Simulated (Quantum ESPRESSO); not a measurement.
```
CaBr2
1.0
    6.80812     0.00000     0.00000
    0.00000     6.80812     0.00000
    0.00000     0.00000     4.37987
Ca Br
2 4
Direct
  0.00000   0.00000   0.00000
  0.50000   0.50000   0.50000
  0.79813   0.20187   0.50000
  0.20187   0.79813   0.50000
  0.29813   0.29813   0.00000
  0.70187   0.70187   0.00000
```
The cell was made here from a computed Materials Project entry: Br3 and its equivalents moved by 0.04 Å along (-0.71, 0.71, 0.00), space group kept. The parent is CaBr2 in P4₂/mnm; whether this form has been observed was not checked. Stability against distortions was not tested.

A lattice sum over point charges, one formal value an element (Ca +2, Br -1), with no Sternheimer factor, costs far less than a self-consistent run. Taken along the main axis of each site's self-consistent tensor, it gives:

```csv
site,"V along that axis, point charges (a.u.)"
"Ca (atoms 1, 2)",0.001
"Br (atoms 3, 4, 5, 6)",-0.030
```

Q: How do the values of the PAW reconstruction of the field gradient on a scalar-relativistic PBE ground state (a modified build of Quantum ESPRESSO, JTH datasets) compare?

A: 
| site | Vzz, PAW (a.u.) | PAW over point charges |
|---|---|---|
| Ca | 0.063 | – |
| Br | -1.267 | 42 |
  Cores are frozen. Against all-electron runs on small test molecules, this scheme's |Vzz| missed by −5 % on Br. Ca had no test against all-electron runs.
